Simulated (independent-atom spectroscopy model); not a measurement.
Simulated ion backscattering from a thin film (Rutherford cross sections with L'Ecuyer screening, mean atomic weights, no energy loss or resonances); ideal resolution, and atoms about as light as the ion give no peak. Conditions: 2 MeV ⁷Li ions, scattering angle 165°.

Q: Which composition gives this spectrum?

| energy (keV) | relative intensity |
| --- | --- |
| 435 | 13.6 |
| 980 | 12.6 |
| 1345 | 34.9 |
| 1447 | 100.0 |

In this model the signal per atom, relative to the largest, is 0.0455 for the peak at 435, 0.252 for the peak at 980, 0.699 for the peak at 1345, 1.00 for the peak at 1447.

A. KRb₂GaF₆
B. K₂RbGaF₆
C. K₂Rb₂GaF₇
D. K₂Rb₂GaF₁₂

A: A. Assignments: 435 F, 980 K, 1345 Ga, 1447 Rb. Intensity over signal per atom gives F 13.6/0.0455 ≈ 300, K 12.6/0.252 ≈ 50, Ga 34.9/0.699 ≈ 50, Rb 100.0/1.00 ≈ 100, in the ratio 6 : 1 : 1 : 2.
